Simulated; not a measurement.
InMo3C (anti-perovskite), relaxed and computed with several functionals (plane waves, PAW).

```csv
functional,a (Å),ΔH_f (eV/atom),B₀ by P(V) fit (GPa)
PBEsol,4.172,0.13,241
r²SCAN,[?],[?],[?]
PBE,4.214,0.17,222
```

Q: Fill in the missing entries.

A: 
- r²SCAN, a (Å): 4.198
- r²SCAN, ΔH_f (eV/atom): 0.17
- r²SCAN, B₀ by P(V) fit (GPa): 235

Typed or built starts, not in the databases checked: InMo3C, anti-perovskite. All cells were relaxed under the symmetry of their starts (and spin orders); stability against distortions was not tested throughout. Named crystals with no word on spin ran without spin polarisation. Scalar-relativistic: spin–orbit coupling is off unless named, which matters more the heavier the elements.

Potentials: the earlier of the program's two PAW sets. The files were generated under PBE; for other functionals the program regenerates the frozen cores, and for LDA and PBEsol the local potential too.

The program is a plane-wave DFT code.

Formation energies count from the lowest solids of the elements computed at the same level, not from gases.
